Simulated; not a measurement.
Task: Cs (fcc (Cu type), Fm-3m) is relaxed with PBEsol in a plane-wave PAW code. What lattice parameters of the conventional cell result?

Result: a = 7.570 Å.

The first step of the workflow began from a Materials Project structure, measured or hypothetical; the Crystallography Open Database files this formula in space group No. 225, but the cells were not matched. It is not the phase usual at ambient conditions (space group No. 229). The cell was relaxed with PBEsol under the symmetry of its start; its stability against distortions is not shown here. Scalar-relativistic: spin–orbit coupling is off unless named, which matters more the heavier the elements.

Potentials: the later of the program's two PAW sets.
